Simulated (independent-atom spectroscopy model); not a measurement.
Electron backscattering and penetration of SrCa₅Mn₄Ga₂O₁₆

Material: SrCa₅Mn₄Ga₂O₁₆, density 4.387 g/cm³ (from a DFT-relaxed cell). Monte Carlo simulation with 6000 electron tracks, free-atom Dirac elastic cross sections and the Joy-Luo stopping power; no straggling, secondaries or channelling.

Beam tilt 30° from the normal.

```
beam (keV)  backscatter coefficient  mean exit energy / beam energy  depth holding 99 % of tracks (nm)  median deposition depth (nm)  radius holding 90 % of exits (nm)
        10                     0.28                            0.67                                610                           190                                380
        20                     0.27                            0.68                               1900                           630                               1200
        30                     0.28                            0.68                               3900                          1200                               2500
```

Run: 2.2 s of CPU time on 1 thread of Intel(R) Xeon(R) Processor @ 2.60GHz (shared host), peak memory 0.87 GiB.
